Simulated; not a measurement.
BeAu:
```yaml
crystal:
  lattice:
    - [4.68592, 0.00000, 0.00000]
    - [0.00000, 4.68592, 0.00000]
    - [0.00000, 0.00000, 4.68592]
  atoms:
    - { symbol: Au, position: [0.15383, 0.15383, 0.15383] }
    - { symbol: Au, position: [0.34617, 0.84617, 0.65383] }
    - { symbol: Au, position: [0.65383, 0.34617, 0.84617] }
    - { symbol: Au, position: [0.84617, 0.65383, 0.34617] }
    - { symbol: Be, position: [0.84586, 0.84586, 0.84586] }
    - { symbol: Be, position: [0.65414, 0.15414, 0.34586] }
    - { symbol: Be, position: [0.34586, 0.65414, 0.15414] }
    - { symbol: Be, position: [0.15414, 0.34586, 0.65414] }
```

Relaxed with r²SCAN. Special points in fractions of this cell's reciprocal vectors: Γ (0.000, 0.000, 0.000); X (0.000, 0.500, 0.000); M (0.500, 0.500, 0.000); R (0.500, 0.500, 0.500); X1 (0.500, 0.000, 0.000).

Q: List the band energies nearest the Fermi level at these points for r²SCAN with spin–orbit coupling (plane waves, PAW).

A: In eV from the Fermi level; about four levels below and three above (degenerate sets whole), none deeper than 8.9 eV; points with the same levels are listed once.

```csv
k,below,above
Γ,-0.47 -0.47 -0.47 -0.47 -0.47 -0.47,4.49 4.49 4.49 4.49
X,-0.62 -0.62 -0.44 -0.44,1.01 1.01 1.14 1.14
M,-3.53 -3.53 -3.53 -3.53,0.23 0.23 0.23 0.23
R,-1.72 -1.72 -1.72 -1.72 -1.72 -1.72,7.18 7.18 7.40 7.40 7.40 7.40 7.40 7.40
```

Space group P2_13. The workflow started from an entry of the Crystallography Open Database (COD). Whether it is the stable phase at ambient conditions was not checked. The cell was relaxed with r²SCAN under the symmetry of its start; its stability against distortions is not shown here.

Potentials: the later of the program's two PAW sets.
